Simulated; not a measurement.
Problem. NiTe2 (CdI2 type, P-3m1) is relaxed with r²SCAN in a plane-wave PAW code. What lattice parameters of the conventional cell result?

Solution. a = 3.858 Å, c = 5.471 Å.

Problem. Give the free coordinates with the occupied sites.

Solution. In one choice of origin and axes:

```csv
atom,site,symmetry,x,y,z
Ni,1a,-3m.,0.0000,0.0000,0.0000
Te,2d,3m.,0.3333,0.6667,0.2379
```

Problem. Is it a metal or does it have a gap at this level?

Solution. No gap at this level.

The first step of the workflow began from a Materials Project structure, measured or hypothetical; the Crystallography Open Database files this formula in space group No. 164, but the cells were not matched. Whether it is the stable phase at ambient conditions was not checked. The r²SCAN relaxation kept the symmetry of its start; its stability against distortions is not shown here. No spin polarisation was allowed. A crystal of weakly bound layers computed without a dispersion correction: the cell and the soft elastic constants depend strongly on that. Scalar-relativistic: spin–orbit coupling is off unless named, which matters more the heavier the elements.

Potentials: the later of the program's two PAW sets.
